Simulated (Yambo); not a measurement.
Yambo run on WTe2 (space group P6_3/mmc, No. 194). The wavefunctions come from this Quantum ESPRESSO step (PBE, PseudoDojo stringent norm-conserving files, scalar-relativistic):

```
&CONTROL
  calculation = 'nscf'
  pseudo_dir = './pseudo'
  outdir = './out'
/
&SYSTEM
  ibrav = 0
  nat = 6
  ntyp = 2
  ecutwfc = 106.6
  ecutrho = 426.4
  occupations = 'fixed'
  force_symmorphic = .true.
  nbnd = 482
/
&ELECTRONS
  conv_thr = 6.000000000000001e-09
  diago_full_acc = .true.
  diago_thr_init = 1e-08
/
ATOMIC_SPECIES
Te 127.6000 Te.upf
W 183.8400 W.upf
CELL_PARAMETERS angstrom
  3.499409665748   0.000000000000   0.000000000000
 -1.749704832874   3.030577668787   0.000000000000
  0.000000000000   0.000000000000  13.730394707000
ATOMIC_POSITIONS crystal
Te   0.333333333000   0.666666667000   0.882993544800
Te   0.666666666333   0.333333333667   0.117006455200
Te   0.666666666333   0.333333333667   0.382993544800
Te   0.333333333000   0.666666667000   0.617006455200
W   0.333333333000   0.666666667000   0.250000000000
W   0.666666666333   0.333333333667   0.750000000000
K_POINTS automatic
3 3 1 0 0 0
```

Yambo input:

```
rim_cut
gw0
dyson
el_el_corr
HF_and_locXC
ppa
em1d
RandQpts= 1000000
RandGvec= 1 Ry
EXXRLvcs= 106.6 Ry
VXCRLvcs= 426.4 Ry
Chimod= "HARTREE"
% BndsRnXp
 19 | 481 |
%
NGsBlkXp= 12 Ry
% LongDrXp
 1.0 | 1.0 | 1.0 |
%
PPAPntXp= 27.2114 eV
% GbndRnge
 1 | 481 |
%
GTermKind= "BG"
DysSolver= "n"
ExtendOut
% QPkrange
 1 | 1 | 62 | 63 |
 3 | 3 | 62 | 63 |
%
```

k points by index: 1 = Γ, 3 = K.

Resulting energies as the program prints them:

```
#    K-point    Band    Eo [eV]    E [eV]    E-Eo [eV]    Vxc [eV]    Vnlxc [eV]    Sc|Eo [eV]    Sc|E [eV]    dSc/dw|Eo [eV]    Re(Z)    Im(Z)
#
    1    62    -0.032565    -0.116612    -0.084046    -15.49059    -15.42749    -0.169963    -0.147156    -7.381498    0.786616    -0.001306
    1    63    2.924353    3.040487    0.116134    -14.79551    -10.52619    -4.123794    -4.153187    -6.879710    0.798193    -0.001675
    3    62    0.000000    -0.104289    -0.104289    -15.08329    -15.45998    0.243816    0.272401    -7.455801    0.784930    -0.001317
    3    63    1.068843    1.336017    0.267174    -15.69152    -10.86308    -4.485723    -4.561271    -7.691624    0.779626    -0.001378
```
(The two width columns are left out.) Convergence of these settings isn't established.

Spin-orbit coupling is not included.

Geometry relaxed with PBE+D3(BJ).

The structure is a Materials Project entry; no match was found in the copy of COD used, and its stability was not checked.
